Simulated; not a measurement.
Given:

Ti5Ge4:
```xyz
36
Lattice="6.6892 0.0000 0.0000 0.0000 12.8580 0.0000 0.0000 0.0000 6.7842" Properties=species:S:1:pos:R:3 pbc="T T T"
Ti     5.5265     9.6435     3.3612
Ti     1.1627     3.2145     3.4229
Ti     4.5073     3.2145     6.7533
Ti     2.1819     9.6435     0.0308
Ti     4.3379     8.0486     1.1247
Ti     2.3513     4.8093     5.6595
Ti     5.6959     4.8093     4.5168
Ti     0.9933     8.0486     2.2674
Ti     0.9933    11.2383     2.2674
Ti     5.6959     1.6197     4.5168
Ti     2.3513     1.6197     5.6595
Ti     4.3379    11.2383     1.1247
Ti     3.2447     7.6318     4.5998
Ti     3.4445     5.2261     2.1843
Ti     0.0999     5.2261     1.2077
Ti     6.5893     7.6318     5.5764
Ti     6.5893    11.6551     5.5764
Ti     0.0999     1.2029     1.2077
Ti     3.4445     1.2029     2.1843
Ti     3.2447    11.6551     4.5998
Ge     4.5558     9.6435     5.7464
Ge     2.1334     3.2145     1.0377
Ge     5.4780     3.2145     2.3543
Ge     1.2112     9.6435     4.4298
Ge     3.0327     9.6435     2.6428
Ge     3.6565     3.2145     4.1414
Ge     0.3119     3.2145     6.0348
Ge     6.3773     9.6435     0.7493
Ge     4.6379     5.9157     6.5355
Ge     2.0513     6.9423     0.2487
Ge     5.3959     6.9423     3.1434
Ge     1.2933     5.9157     3.6407
Ge     1.2933     0.5133     3.6407
Ge     5.3959    12.3447     3.1434
Ge     2.0513    12.3447     0.2487
Ge     4.6379     0.5133     6.5355
```

This is the PBE-relaxed structure.

Problem. All from plane-wave PAW PBE, unless another level is named. Give the electronic character.

Solution. metallic (no gap).

Problem. Predict the density of states at the Fermi level.

Solution. 0.57 states/eV per atom (mean over ±0.08 eV).

Problem. And the formation energy from the elements (no fitted shifts)?

Solution. -66 kJ/mol of atoms.

Space group Pnma. The first step of the workflow began from a Materials Project structure, measured or hypothetical; the Crystallography Open Database copy checked does not list it. Its standing as an ambient phase is unchecked. The cell was relaxed with PBE under the symmetry of its start; its stability against distortions is not shown here. No spin polarisation was allowed. The references are the lowest solids computed at this level, not always the standard phases. Spin–orbit coupling is left out wherever it is not named.

Potentials: the later of the program's two PAW sets.
